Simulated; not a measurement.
# How the vibrations of AgPt3 change with volume

The calculation used DFT LDA, scalar-relativistic, plane waves, PAW. Cutoff 420 eV, 12×12×12 k-points (Γ-centred), Fermi-Dirac smearing of 0.15 eV. No spin polarisation. Phonons by linear response, acoustic sum rule imposed.

The cell, relaxed at this level:
```
Ag Pt
1.0
     3.91322    0.00000    0.00000
     0.00000    3.91322    0.00000
     0.00000    0.00000    3.91322
Ag Pt
1 3
Direct
  0.00000 0.00000 0.00000
  0.00000 0.50000 0.50000
  0.50000 0.00000 0.50000
  0.50000 0.50000 0.00000
```

In a metal, frequencies depend on the k mesh and the smearing, soft modes most. Spin–orbit coupling is left out, which can shift energies with elements as heavy as these.

Cells at 0.98 and 1.02 times the equilibrium volume were relaxed in shape and atoms as far as symmetry leaves them free; γ = −d ln ν / d ln V, modes matched by rank.

(1) Give the optical frequencies at Γ (cm⁻¹) at the three volumes and the mode Grüneisen parameters.

(2) What pressures hold the two strained cells, and what bulk modulus follows?

## Answers

(1)
| 0.98 V | V | 1.02 V | γ | degeneracy |
| --- | --- | --- | --- | --- |
| 131 | 125 | 119 | 2.45 | 3 |
| 142 | 134 | 126 | 2.87 | 3 |
| 219 | 209 | 199 | 2.46 | 3 |

(2) 5.50 GPa at 0.98 V and -4.84 GPa at 1.02 V, so B = −dP/d ln V ≈ 259 GPa.

Wall-clock times, where recorded: LDA single point (2 runs, 4 atoms), 13 s each; LDA cell relaxation (4 atoms), 60 s; LDA phonon run (3 runs), 11 to 12 min each. They ran on one thread of Arm Neoverse V1 or Intel Xeon Platinum 8259CL (Skylake/Cascade Lake). This isn't a like-for-like benchmark. The hosts were shared, so the times are rough. The program was a development build.
